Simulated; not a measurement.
HfO2:
```cif
data_Hf4O8
_chemical_formula_sum 'Hf4 O8'
_space_group_name_H-M_alt 'Pca21'
_space_group_IT_number 29
_space_group_name_Hall 'P 2c -2ac'
_cell_length_a 5.24721
_cell_length_b 5.03079
_cell_length_c 5.05975
_cell_angle_alpha 90.000
_cell_angle_beta 90.000
_cell_angle_gamma 90.000
loop_
_atom_site_label
_atom_site_type_symbol
_atom_site_symmetry_multiplicity
_atom_site_Wyckoff_symbol
_atom_site_fract_x
_atom_site_fract_y
_atom_site_fract_z
_atom_site_occupancy
Hf1 Hf 4 a 0.03245 0.26701 0.24110 1
O1 O 4 a 0.36707 0.06999 0.38075 1
O2 O 4 a 0.23212 0.53886 0.49115 1
```

Relaxed at zero pressure with the unnamed program at the r²SCAN level (PAW).

**Question.** The volume is raised by 3 % and shape and atoms relax at that volume. What pressure results, and how do the axes share the change?

**Answer.** -5.9 GPa; a 1.2 %, b 0.8 %, c 1.0 %; the energy rises by 6 meV/atom.

**Question.** The gap sampled on the k-mesh is 4.96 eV before. And after?

**Answer.** 4.93 eV.

**Question.** Give the new structure.

**Answer.** 
Space group Pca2₁ (No. 29); a = 5.311 Å, b = 5.071 Å, c = 5.108 Å, α = β = γ = 90.00°

```csv
atom,site,symmetry,x,y,z
Hf,4a,1,0.0328,0.2655,0.2376
O,4a,1,0.3636,0.0641,0.3855
O,4a,1,0.2244,0.5336,0.4898
```

The phase is kept; no other phase was compared at this pressure.

Space group Pca2_1. Symmetry was held in the r²SCAN relaxation. The run is not spin-polarised. Scalar-relativistic: spin–orbit coupling is off unless named, which matters more the heavier the elements.

Potentials: the earlier of the program's two PAW sets. The files were generated under PBE; for other functionals the program regenerates the frozen cores, and for LDA and PBEsol the local potential too.
